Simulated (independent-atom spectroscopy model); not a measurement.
## Microprobe k-ratios of CeCoGeH

Material: CeCoGeH, density 7.173 g/cm³ (from a cell in the Crystallography Open Database). k-ratios are calculated against notional pure-element standards by Monte Carlo with 8000 tracks; absorption is included, secondary fluorescence is not, and H to Be give no line.

Input settings:

```yaml
task: "epma"
elements: ["Ce", "Co", "Ge", "H"]
counts: [1, 1, 1, 1]
density: 7.173   # g/cm^3
beam_energy: 25.0   # keV
take_off_angle: 40   # deg
```

Beam 25 keV at normal incidence, take-off angle 40°.

| line | mass share (%) | k-ratio | k / mass fraction | escaping fraction | mean depth (nm) |
| --- | --- | --- | --- | --- | --- |
| Ce Lα | 51.4 | 0.493 | 0.96 | 0.86 | 520 |
| Co Kα | 21.6 | 0.204 | 0.94 | 0.85 | 490 |
| Ge Lα | 26.6 | 0.0742 | 0.28 | 0.13 | 600 |

Run: 1.1 s of CPU time on 1 thread of Intel(R) Xeon(R) Processor @ 2.60GHz (shared host), peak memory 0.87 GiB. The time includes the standards where they had not yet been cached.
